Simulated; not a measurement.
Problem. Each is relaxed and computed with r²SCAN in a plane-wave PAW code. Which is the only one with a gap?
A) LiCl, rock salt
B) LiC6, P6/mmm (Li on 1a, C on 6k)
C) NbSi, rock salt
D) CeSb, rock salt

Solution. A, LiCl, rock salt. LiCl: gap 7.29 eV; NbSi: metal; CeSb: metal; LiC6: metal. Caveat: open 4f shells can settle in a state that is not the lowest. Spin orders computed, not proven ground states: CeSb, rock salt ferromagnetic. Constructed cells (a structure type filled with these elements, in neither database checked): NbSi, rock salt. Standing as an ambient phase not checked: CeSb, rock salt; LiC6, P6/mmm (Li on 1a, C on 6k). All cells were relaxed under the symmetry of their starts (and spin orders); stability against distortions was not tested throughout. Rows with no word on spin ran without spin polarisation. No Hubbard U is applied. Spin–orbit coupling is left out wherever it is not named.

Potentials: the later of the program's two PAW sets.
